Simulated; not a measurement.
The relaxed structure here is a generated cell of FeSi: the first start was made by placing the elements on the sites of a structure type, and the end was not matched to a known phase here, so it may be hypothetical.

One stationary structure of FeSi. Calculation: r2SCAN (plane waves to 500 eV, PAW, scalar-relativistic).

```xyz
2
Lattice="2.8233 0.0000 0.0000 -1.4116 2.4450 0.0000 0.0000 0.0000 3.4178" Properties=species:S:1:pos:R:3 pbc="T T T"
Fe     0.0000     0.0000     0.0000
Si     0.0000     1.6300     1.7089
```

**Question.** Determine the symmetry and give the standard cell with its independent sites.

**Answer.** Space group P-6m2 (No. 187); a = b = 2.8233 Å, c = 3.4178 Å, α = β = 90.00°, γ = 120.00°

```
atom  site  symmetry       x       y       z
----  ----  --------  ------  ------  ------
Fe      1a      -6m2  0.0000  0.0000  0.0000
Si      1d      -6m2  0.3333  0.6667  0.5000
```

**Question.** Give the shortest distances between elements (the closest pairs, up to four, under 3.6 Å).

**Answer.** Fe–Si 2.36 Å; Si–Si 2.82 Å; Fe–Fe 2.82 Å.

| Quantity | Result |
|---|---|
| Volume per atom | 11.80 Å³ |
| Band gap | no gap (metallic) |
| Density of states at the Fermi level | about 0.28 states/eV/atom (0.05 eV Fermi–Dirac broadening, 19×19×14 k-mesh) |
| Magnetic moment | net 0.86 μB/atom, ferromagnetic |

Spin state reached: ferromagnetic (net 0.86 μB/atom), from parallel starting moments; other spin orders were not run from this start. r2SCAN tends to overstate moments in metals.

The run could not lose the symmetry of its start; a randomly shaken copy of 4 atoms returns to this structure.

All atoms sit on sites fixed by symmetry, so only the cell could relax.
